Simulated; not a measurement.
# Decision note: High-index dielectrics: the cost in gap

Quarter-wave mirrors, gratings and waveguides shrink as index contrast grows, but a high index comes with a small gap. The yardstick is β-Si3N4. Wavelength 1550 nm (photon energy 0.80 eV). Each row is paired with the reference in a quarter-wave stack; only crystals with a gap above the photon energy were drawn.

Levels of theory: ε∞: LDA, linear response, mean over directions (which differ by under 30 %); gap: HSE06, on its own or a semilocal cell. Cells of the HSE06 gaps: the r²SCAN cell for β-Si3N4, Si3N4 (I-43d, cI28), monoclinic ZrO2; the PBEsol cell for 6H-BeO.

Started from generated or typed cells, with no claim that the phase is known: 6H-BeO. Runs started from generated or typed cells of the structure named: monoclinic ZrO2. No claim is made that these are known or stable phases: Si3N4 (I-43d, cI28). Over 15 meV/atom above the lowest phase of their formula at hand: Si3N4 (I-43d, cI28) (100 meV/atom, r²SCAN). Spin–orbit coupling is left out unless named; it moves the gap of monoclinic ZrO2 by under 0.05 eV.

Model: n = √ε∞; layer = λ/4n; stop band = (4/π) arcsin(|n − n_ref|/(n + n_ref)), arcsin in radians; Moss product n⁴E_g.

β-Si3N4, the reference, has ε∞ 4.26, gap 5.77 eV. That gives n = √4.26 = 2.064; quarter wave: 1550/(4 × 2.064) = 188 nm; stop-band width: 127.3 × arcsin(|2.064 − 2.064|/(2.064 + 2.064)) = 0.0 % of the centre frequency; Moss product: 2.064⁴ × 5.77 = 100 eV.

6H-BeO has ε∞ 3.11, gap 9.28 eV. That gives n = √3.11 = 1.764; quarter wave: 1550/(4 × 1.764) = 220 nm; stop-band width: 127.3 × arcsin(|1.764 − 2.064|/(1.764 + 2.064)) = 10.0 % of the centre frequency; Moss product: 1.764⁴ × 9.28 = 90 eV.

Si3N4 (I-43d, cI28) has ε∞ 4.67, gap 5.51 eV. By the same steps, n 2.161, quarter wave 179 nm, stop-band width 2.9 % of the centre frequency, Moss product 120 eV.

Monoclinic ZrO2 has ε∞ 5.30, gap 5.21 eV. By the same steps, n 2.302, quarter wave 168 nm, stop-band width 6.9 % of the centre frequency, Moss product 150 eV.

In order of stop-band width, highest first: 6H-BeO (10.0 ± 3.8) ≈ monoclinic ZrO2 (6.9 ± 3.8) ≈ Si3N4 (I-43d, cI28) (2.9 ± 3.8). The ± follows from allowances picked for this note (ε∞ 12 %, 0.25 % of the centre frequency on the figure itself), carried to first order and added in quadrature, each row's own inputs moving alone; ≈ joins neighbours closer than their two ± added in quadrature.

By the computed gaps, two-photon absorption (gap under 1.60 eV) is open in no row. The Moss product runs from 90 to 150 eV, so it is a rough rule; rows at the high end give the most index for their gap.

Decision: 6H-BeO, monoclinic ZrO2 cannot be told apart by stop-band width and share first place. This holds for the figure and assumptions above, and the caveats below decide whether it survives in a device.

ε∞ is the long-wavelength electronic value; dispersion raises indices towards the gap. HSE06 gaps come from coarse meshes and special points. Where several phases of a formula are at hand, those over 0.1 eV/atom above the lowest were not drawn (by r²SCAN where it compared them, else by the largest value; a layered or molecular lowest phase counts only with a dispersion term); other phases could lie lower still. Crystals of Pb, Bi, Tl or Hg, those whose gap spin–orbit coupling moves by over 0.3 eV, and those of Te, I or Sb with no such test at hand were not drawn. The rows are a sample and no shortlist: familiar crystals first, some related and some not, whatever their agreement with measurement; tables with many equal figures were not kept. Limits of the draw: gap 0.2 eV or more above the photon energy; for ε, a gap over 0.5 eV at its level, values under 300, no layered crystals; no unfamiliar magnets, and cubic perovskites only if shown or known to be stable. As a rule kept out of such tables: 4f compounds, open-shell compounds run without a Hubbard term, cells found unstable in the tests at hand, cells close to a higher symmetry, and runs set to a pressure or over 12 % in volume from the crystal's fullest run.
